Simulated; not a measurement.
Property card for CdTe

CdTe:
```yaml
crystal:
  lattice:
    - [0.00000, 2.99860, 2.99860]
    - [2.99860, 0.00000, 2.99860]
    - [2.99860, 2.99860, 0.00000]
  atoms:
    - { symbol: Cd, position: [0.00000, 0.00000, 0.00000] }
    - { symbol: Te, position: [0.50000, 0.50000, 0.50000] }
```

Space group Fm-3m (No. 225), rock salt; conventional cell a = 5.997 Å, b = 5.997 Å, c = 5.997 Å, α = 90.00°, β = 90.00°, γ = 90.00°.

Method: plane-wave PAW PBEsol. Geometry: relaxed at this level of theory. Other levels are named where they apply.

### Cell and energy

```json
{
  "volume_per_atom": "26.96 Å³",
  "density": "7.39 g/cm³",
  "Formation energy from the elements (no fitted shifts)": "-0.26 eV/atom"
}
```

### Electronic structure

```json
{
  "electronic_character": "metallic (no gap)",
  "Density of states at the Fermi level": "0.58 states/eV per atom (mean over ±0.08 eV)",
  "Gap with spin–orbit coupling": "none (metallic)"
}
```

### Mechanics

```json
{
 "Bulk modulus (Birch–Murnaghan fit)": "56.1 GPa",
 "Pressure derivative B′": "4.9",
 "Elastic constants (relaxed ions, GPa)": "C11 = 103, C12 = 33.3, C44 = 17.0",
 "mechanical_stability": "stable (all eigenvalues of C positive)",
 "hill_bulk_and_shear_moduli": "56.4 and 22.7 GPa",
 "Young's modulus": "60.1 GPa",
 "Poisson's ratio": "0.32",
 "debye_temperature_from_the_elastic_constants": "195 K"
}
```

### Phonons

```json
{
 "highest_zone_centre_frequency": "2.59 THz",
 "zone_centre_stability": "no imaginary mode at Γ"
}
```

This is a known high-pressure phase of the composition, computed here at zero pressure and temperature. Symmetry was held in the PBEsol relaxation. As this level gives no gap, shear constants depend on the k-mesh and smearing (Fermi–Dirac, 0.1 eV here). As this level gives no gap, phonon frequencies hold no LO–TO term and depend on the k-mesh and smearing (Fermi–Dirac, 0.1 eV here). The references are the lowest solids computed at this level, not always the standard phases. Spin–orbit coupling is left out wherever it is not named.

Potentials: the later of the program's two PAW sets.
